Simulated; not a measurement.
HfO2:
```
HfO2
1.0
    3.56708     0.00000     0.00000
    0.00000     3.56708     0.00000
    0.00000     0.00000     5.16594
Hf O
2 4
Direct
  0.00000   0.00000   0.00000
  0.50000   0.50000   0.50000
  0.00000   0.50000   0.20010
  0.00000   0.50000   0.70010
  0.50000   0.00000   0.29990
  0.50000   0.00000   0.79990
```

x, y and z are the axes in which the lattice vectors are written.

**Question.** Give the high-frequency dielectric tensor and the Born effective charge tensors of the independent atoms from DFPT, plane-wave PAW PBEsol.

**Answer.** 
ε∞:
```
5.35  0.00  0.00
0.00  5.35  0.00
0.00  0.00  4.85
```
Z* of atom 1 (Hf), rows: field, columns: displacement, in e:
```
5.55  0.00  0.00
0.00  5.55  0.00
0.00  0.00  4.85
```
Z* of atom 3 (O), rows: field, columns: displacement, in e:
```
-2.11   0.00   0.00
 0.00  -3.44   0.00
 0.00   0.00  -2.42
```

Space group P4_2/nmc. This is a known high-temperature phase of the composition, computed here at zero pressure and temperature. Symmetry was held in the PBEsol relaxation; whether a distortion lowers the energy is not shown. No spin polarisation was allowed. Spin–orbit coupling is left out wherever it is not named.

Potentials: the later of the program's two PAW sets.
